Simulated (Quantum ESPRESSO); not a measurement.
Field gradients of BPO4 from PBE PAW (JTH datasets; density from pw.x of a modified build of Quantum ESPRESSO, gradients reconstructed from it by a script). The input of pw.x:

```
&CONTROL
  calculation = 'scf'
  prefix = 'x'
  pseudo_dir = './pseudo'
  outdir = './out'
  tprnfor = .true.
/
&SYSTEM
  ibrav = 0
  nat = 6
  ntyp = 3
  ecutwfc = 45
  ecutrho = 180
  occupations = 'fixed'
  nbnd = 20
/
&ELECTRONS
  conv_thr = 1e-11
/
ATOMIC_SPECIES
B 10.810 B.GGA_PBE-JTH.UPF
P 30.974 P.GGA_PBE-JTH.UPF
O 15.999 O.GGA_PBE-JTH.UPF
CELL_PARAMETERS angstrom
   -2.171920000000     2.171920000000     3.326800000000
    2.171920000000    -2.171920000000     3.326800000000
    2.171920000000     2.171920000000    -3.326800000000
ATOMIC_POSITIONS crystal
B      0.250000000000     0.750000000000     0.500000000000
P     -0.000000000000    -0.000000000000     0.000000000000
O      0.265340000000     0.384820000000     0.396800000000
O      0.615180000000     0.011980000000     0.880520000000
O      0.988020000000     0.868540000000     0.603200000000
O      0.131460000000     0.734660000000     0.119480000000
K_POINTS automatic
7 7 7 0 0 0
```
Geometry: a computed entry of the Materials Project; it was not checked against measured cells. It is BPO4 in I-4; whether this form has been observed was not checked. Stability against distortions was not tested. Forces on the atoms reach 0.52 eV/Å at this level.

Vzz is the sum of three terms, each taken along its main axis: the smooth valence density, the ions (nucleus and frozen core) with the augmentation charges of all other spheres, and the all-electron minus smooth density in the atom's own sphere. The split hangs on the datasets.  Cores are frozen. Against all-electron runs on small test molecules, this scheme's |Vzz| missed by −2 to +6 % on O. P had no test against all-electron runs.

| site | smooth valence density | ions and other spheres | own sphere | Vzz (a.u.) |
|---|---|---|---|---|
| P (atom 2) | 0.045 | -0.049 | (withheld) | (withheld) |
| O (atoms 3, 4, 5, 6) | -0.409 | 0.725 | (withheld) | (withheld) |

**Question.** Some entries are withheld; supply them.

**Answer.** 
- P (atom 2), own sphere: -0.042
- P (atom 2), Vzz (a.u.): -0.046
- O (atoms 3, 4, 5, 6), own sphere: 0.931
- O (atoms 3, 4, 5, 6), Vzz (a.u.): 1.247
